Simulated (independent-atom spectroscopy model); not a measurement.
Calculated for a thin film: kinematic factor at the mean atomic weight, Rutherford cross section in the laboratory frame with L'Ecuyer screening, area = atoms × cross section. Energy loss, isotope splitting and nuclear resonances are left out, resolution is ideal, and atoms about as light as the ion give no peak. Conditions: 1.5 MeV ⁴He ions, scattering angle 165°.

Question: Which composition gives this spectrum?

```tsv
energy (keV)	relative intensity
1108	28.4
1131	100.0
1256	25.1
```

In this model the signal per atom, relative to the largest, is 0.377 for the peak at 1108, 0.443 for the peak at 1131, 1.00 for the peak at 1256.

A. YCr₃Fe₉
B. YCrFe₁₁
C. YCr₅Fe₇
D. YCr₂Fe₁₀

Answer: A. Assignments: 1108 Cr, 1131 Fe, 1256 Y. Intensity over signal per atom gives Cr 28.4/0.377 ≈ 75, Fe 100.0/0.443 ≈ 230, Y 25.1/1.00 ≈ 25, in the ratio 3 : 9 : 1.
